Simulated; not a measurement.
PbSe (rock salt, Fm-3m) under volume change, PBE in a plane-wave PAW code, scaled uniformly.

| V (Å³/atom) | E − E(relaxed) (meV/atom) | P (GPa) | gap on the k-mesh (eV) |
|---|---|---|---|
| 27.336 | 42.2 | 5.44 | 0.12 |
| 28.237 | ___ | ___ | ___ |
| 29.138 | 4.2 | 1.53 | 0.34 |
| 30.040 | 0.0 | 0.01 | 0.43 |
| 30.941 | ___ | ___ | ___ |
| 31.842 | 14.1 | -2.38 | 0.59 |
| 32.743 | 30.2 | -3.32 | 0.65 |

Question: Complete the blanks.

Answer: 
- 30.941, E − E(relaxed) (meV/atom): 3.7
- 30.941, P (GPa): -1.29
- 30.941, gap on the k-mesh (eV): 0.51
- 28.237, E − E(relaxed) (meV/atom): 17.7
- 28.237, P (GPa): 3.33
- 28.237, gap on the k-mesh (eV): 0.23

Question: What does a third-order Birch–Murnaghan fit give for V₀, B₀ and B′?

Answer: V₀ = 30.04 Å³/atom, B₀ = 46.7 GPa, B′ = 4.4.

Question: How does the gap respond to pressure near equilibrium?

Answer: dE_g/d ln V ≈ 2.9 eV, so dE_g/dP = −(dE_g/d ln V)/B₀ ≈ -63 meV/GPa (for the gap sampled on this mesh).

Symmetry was held in the PBE relaxation. Spin–orbit coupling is left out wherever it is not named.

Potentials: the later of the program's two PAW sets.
